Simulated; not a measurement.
## RuF2 as a free-standing sheet: computed properties

RuF₂:
```yaml
crystal:
  lattice:
    - [3.05688, 0.00000, 0.00000]
    - [-1.52844, 2.64734, 0.00000]
    - [0.00000, 0.00000, 32.00000]
  atoms:
    - { symbol: F, position: [0.33333, 0.66667, 0.45741] }
    - { symbol: Ru, position: [0.00000, 0.00000, 0.50000] }
    - { symbol: F, position: [0.33333, 0.66667, 0.54259] }
```
The run is spin-polarised; directions of the spins, atom by atom: 0 ↑ 0.
The layer is periodic in x and y and isolated along z.

Method: the unnamed program at the r²SCAN+D4 level (PAW). Lattice and atoms are relaxed at this level; other levels are named.

Structure:

```json
{
 "In-plane lattice": "a = 3.057 Å",
 "distance_between_the_outermost_nuclei": "2.73 Å"
}
```

Electronic structure:

```json
{
  "band_gap": "1.27 eV (direct)",
  "valence_band_maximum": "at Γ",
  "conduction_band_minimum": "at Γ",
  "Ionisation potential (Kohn–Sham)": "7.61 eV",
  "Electron affinity (Kohn–Sham)": "6.34 eV",
  "Electron effective mass, in the valley at Γ": "band 1: 2.4 mₑ; band 2: 2.2 mₑ",
  "Hole effective mass, in the valley at Γ": "1.6 mₑ"
}
```

Magnetism:

```json
{
  "magnetic_order": "ferromagnetic",
  "net_moment": "1.33 μB per atom"
}
```

Charges:

```json
{
  "bader_charges": "F -0.67, Ru +1.35 e"
}
```

Space group P-6m2 (1H MX2-type). The layer was typed in or built on a layer type; whether it exists free-standing was not checked. The cell was relaxed with r²SCAN+D4 under the symmetry of its start; its stability against distortions is not shown here. Magnetic state: ferromagnetic, chosen from 2 collinear starts compared on coarse meshes (ties went to the first, and starts can fall back to one state), not a proven ground state. Both starts ended high-spin, with over 3 μB on each Ru; low-spin and non-magnetic states, which are common for Ru²⁺ (4d⁶), were not compared, and neither were other orbital occupations within the high-spin state. No Hubbard U is applied. Spin–orbit coupling is left out wherever it is not named.

Potentials: the later of the program's two PAW sets.
